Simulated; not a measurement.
Relaxed-ion elastic tensor of SnO2 in space group P4_2/nmc (No. 137; Sn on 2a, O on 4d) in GPa (Voigt order), r²SCAN (plane waves, PAW); density 7.32 g/cm³, 11.40 Å³ per atom.

```
  286    271   71.8    0.0    0.0    0.0
  271    286   71.8    0.0    0.0    0.0
 71.8   71.8    198    0.0    0.0    0.0
  0.0    0.0    0.0  -28.4    0.0    0.0
  0.0    0.0    0.0    0.0  -28.4    0.0
  0.0    0.0    0.0    0.0    0.0    154
```

### Question
Is the crystal mechanically stable?

### Answer
No: the smallest eigenvalue of C is -28.4 GPa.

The cell is a constructed one: a structure type filled with these elements; neither database checked (COD, Materials Project) lists it. It is not the phase usual at ambient conditions (space group No. 136). Symmetry was held in the r²SCAN relaxation. At this level the phase is mechanically unstable. Spin–orbit coupling is left out wherever it is not named.

Potentials: the earlier of the program's two PAW sets. The files were generated under PBE; for other functionals the program regenerates the frozen cores, and for LDA and PBEsol the local potential too.
